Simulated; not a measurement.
AlP:
```xyz
6
Lattice="3.8209 0.0000 0.0000 -1.9105 3.3090 0.0000 0.0000 0.0000 8.6326" Properties=species:S:1:pos:R:3 pbc="T T T"
Al     1.9105     0.0000     4.3163
Al    -0.9552     1.6545     1.4388
Al     0.9552     1.6545     7.1938
P      1.9105     0.0000     0.0000
P     -0.9552     1.6545     5.7551
P      0.9552     1.6545     2.8775
```

Relaxed with PBEsol. Special points in fractions of this cell's reciprocal vectors: Γ (0.000, 0.000, 0.000); M (0.500, 0.000, 0.000); K (0.333, 0.333, 0.000); A (0.000, 0.000, 0.500); L (0.500, 0.000, 0.500); H (0.333, 0.333, 0.500).

### Question
List the band energies nearest the valence-band maximum at these points for PBEsol (plane waves, PAW).

### Answer
In eV from the valence-band maximum; about four levels below and three above (degenerate sets whole), none deeper than 8.9 eV; points with the same levels are listed once.

```csv
k,below,above
Γ,-0.36 -0.36 -0.04 0.00,2.04 2.04 2.18
M,-2.49 -1.89 -1.66 -1.60,0.84 1.33 1.54
K,-3.72 -3.72 -2.21 -1.62 -1.62,1.16 2.44 2.44
A,-0.57 -0.41 -0.18 -0.18,1.80 2.79 2.79
L,-2.39 -1.97 -1.85 -1.38,1.46 2.02 2.22
H,-3.52 -3.52 -2.35 -1.39,2.39 3.56 3.56
```

Space group P6_222. The start of the workflow was typed in or built on a structure type; neither database checked (COD, Materials Project) lists it. It is not the phase usual at ambient conditions (space group No. 216). The cell was relaxed with PBEsol under the symmetry of its start; of distortions, only those at the zone centre were tested.

Potentials: the earlier of the program's two PAW sets. The files were generated under PBE; for other functionals the program regenerates the frozen cores, and for LDA and PBEsol the local potential too.
